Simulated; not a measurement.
ZnS (zinc blende, space group No. 216) under volume change, DFT-PBE with PAW potentials, scaled uniformly.

```tsv
V (Å³/atom)	E − E(relaxed) (meV/atom)	P (GPa)	gap on the k-mesh (eV)
18.350	42.0	8.08	2.42
18.955	17.6	4.94	2.28
19.560	4.2	2.27	2.14
20.165	0.0	0.00	2.01
20.770	3.7	-1.93	1.89
21.375	14.2	-3.56	1.77
21.980	30.3	-4.95	1.65
```

What does a third-order Birch–Murnaghan fit give for V₀, B₀ and B′?

V₀ = 20.16 Å³/atom, B₀ = 69.5 GPa, B′ = 4.4.

How does the gap respond to pressure near equilibrium?

dE_g/d ln V ≈ -4.3 eV, so dE_g/dP = −(dE_g/d ln V)/B₀ ≈ 61 meV/GPa (for the gap sampled on this mesh).

Space group F-43m (zinc blende). The cell was relaxed with PBE under the symmetry of its start.

Potentials: the earlier of the program's two PAW sets.
